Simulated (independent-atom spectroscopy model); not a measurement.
Simulated: specular X-ray reflectivity by Parratt recursion with Névot-Croce roughness and Henke factors; no beam divergence or background; θ is the grazing angle of incidence, not 2θ. Photon energy 6930.3 eV (λ = 1.7890 Å).

Q: A film of NiO lies on SiC (density 3.21 g/cm³, roughness 0.21 nm). What thickness, density and surface roughness give this curve?

```
θ (°)  log₁₀ R
 0.08     0.00
 0.11    -0.01
 0.14    -0.01
 0.17    -0.01
  0.2    -0.01
 0.23    -0.01
 0.26    -0.02
 0.29    -0.02
 0.32    -0.03
 0.35    -0.04
 0.38    -0.07
 0.41    -0.80
 0.44    -0.62
 0.47    -1.51
  0.5    -1.02
 0.53    -1.39
 0.56    -1.85
 0.59    -1.43
 0.62    -1.69
 0.65    -2.33
 0.68    -1.86
 0.71    -1.84
 0.74    -2.38
 0.77    -2.46
  0.8    -2.10
 0.83    -2.24
 0.86    -2.84
 0.89    -2.62
 0.92    -2.35
 0.95    -2.55
 0.98    -3.14
 1.01    -2.83
 1.04    -2.59
 1.07    -2.80
  1.1    -3.37
 1.13    -3.05
 1.16    -2.80
 1.19    -2.99
 1.22    -3.56
 1.25    -3.28
```

A: The curve was made with thickness 39.7 nm, density 5.85 g/cm³ and roughness 0.22 nm. In a fit the fringe spacing fixes the thickness, the fringe contrast, and the critical angle where the film's is the higher one, the density, and the decay at high angle the roughness. Three successive clear minima on this grid, from 0.98° to 1.22°, give λ/(2Δsin θ) ≈ 43 nm without a refraction correction.
